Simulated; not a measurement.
**Question.** AlP (CsCl type, space group No. 221) is relaxed with PBEsol in a plane-wave PAW code. What lattice parameters of the conventional cell result?

**Answer.** a = 3.091 Å.

**Question.** Is it a metal or does it have a gap at this level?

**Answer.** No gap at this level.

Space group Pm-3m (CsCl type). The start of the workflow was typed in or built on a structure type; neither database checked (COD, Materials Project) lists it. It is not the phase usual at ambient conditions (space group No. 216). The PBEsol relaxation kept the symmetry of its start. At this level the phase is mechanically unstable. The volume moved by 16 % from the start of the relaxation.

Potentials: the earlier of the program's two PAW sets. The files were generated under PBE; for other functionals the program regenerates the frozen cores, and for LDA and PBEsol the local potential too.
